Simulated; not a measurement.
TbAl₂Ge₂:
```
TbAl2Ge2
1.0
    4.24138     0.00000     0.00000
   -2.12069     3.67314     0.00000
    0.00000     0.00000     6.69478
Tb Al Ge
1 2 2
Direct
  0.00000   0.00000   0.00000
  0.66667   0.33333   0.35825
  0.33333   0.66667   0.64175
  0.66667   0.33333   0.73970
  0.33333   0.66667   0.26030
```
The run started spin-polarised and ended ferromagnetic, with the moment on Tb.

Relaxed with r²SCAN. Special points in fractions of this cell's reciprocal vectors: Γ (0.000, 0.000, 0.000); M (0.500, 0.000, 0.000); K (0.333, 0.333, 0.000); A (0.000, 0.000, 0.500); L (0.500, 0.000, 0.500); H (0.333, 0.333, 0.500).

List the band energies nearest the Fermi level at these points for DFT-r²SCAN with PAW potentials.

In eV from the Fermi level; about four levels below and three above (degenerate sets whole), none deeper than 8.9 eV; points with the same levels are listed once.

```tsv
k	below	above
Γ ↑	-2.80 -2.80 -0.81 -0.50 -0.50	0.54 0.60 0.62 0.62
M ↑	-3.42 -3.40 -2.66 -1.31	2.02 2.14 2.95
K ↑	-4.51 -3.33 -3.33 -3.01	1.29 2.36 2.42 2.42
A ↑	-2.12 -2.12 -1.94 -1.94 -0.45	0.36 0.36 1.02
L ↑	-3.40 -1.87 -1.47 -0.88	0.12 1.62 1.89
H ↑	-4.51 -4.20 -2.60 -2.60	0.71 0.71 2.18
Γ ↓	-0.96 -0.96 -0.66 -0.54	0.62 0.62 1.08
M ↓	-3.28 -2.50 -1.10 -1.09	0.13 0.19 0.19
K ↓	-3.21 -3.21 -2.89 -1.08	0.14 0.14 0.20
A ↓	-1.93 -1.93 -1.21 -0.37	0.05 0.26 0.26
L ↓	-1.51 -1.11 -0.56 -0.27	0.19 0.22 0.51
H ↓	-4.03 -2.51 -2.51 -1.08	0.12 0.12 0.17
```

Space group P-3m1. The workflow started from a Materials Project entry (that database holds measured and hypothetical structures alike); the Crystallography Open Database files this formula in space group No. 164, but the cells were not matched. Whether it is the stable phase at ambient conditions was not checked. The r²SCAN relaxation kept the symmetry of its start; its stability against distortions is not shown here. Magnetic state: ferromagnetic, the only order run, not a proven ground state. The cell computed holds one magnetic atom, so no antiferromagnetic order was within reach. The 4f shell is in the valence, and the state reached may lie above the lowest one. Other orbital occupations within this spin state were not tried. No Hubbard U is applied. Spin–orbit coupling is left out wherever it is not named.

Potentials: the later of the program's two PAW sets.
